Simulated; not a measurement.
CuI:
```
CELL_PARAMETERS angstrom
      4.00728     0.00000     0.00000
     -2.00364     3.47041     0.00000
      0.00000     0.00000     7.01428
ATOMIC_POSITIONS crystal
  Cu 0.66667 0.33333 0.59419
  Cu 0.33333 0.66667 0.40581
  I  0.33333 0.66667 0.76744
  I  0.66667 0.33333 0.23256
```

x, y and z are the axes in which the lattice vectors are written.

Q: Give the high-frequency dielectric tensor and the Born effective charge tensors of the independent atoms from DFPT, DFT-LDA with PAW potentials.

A: 
ε∞:
```
6.56  0.00  0.00
0.00  6.56  0.00
0.00  0.00  6.07
```
Z* of atom 1 (Cu), rows: field, columns: displacement, in e:
```
0.97  0.00  0.00
0.00  0.97  0.00
0.00  0.00  0.70
```
Z* of atom 3 (I), rows: field, columns: displacement, in e:
```
-0.97   0.00   0.00
 0.00  -0.97   0.00
 0.00   0.00  -0.70
```

Born charges measure polarisation by displacement.

Space group P-3m1. The workflow started from a Materials Project entry (that database holds measured and hypothetical structures alike); the Crystallography Open Database copy checked does not list it. It is not the phase usual at ambient conditions (space group No. 216). Symmetry was held in the LDA relaxation; phonons on a q-mesh show no instability. No spin polarisation was allowed. A crystal of weakly bound layers computed without a dispersion correction: the cell and the soft elastic constants depend strongly on that. Spin–orbit coupling is left out wherever it is not named.

Potentials: the later of the program's two PAW sets.
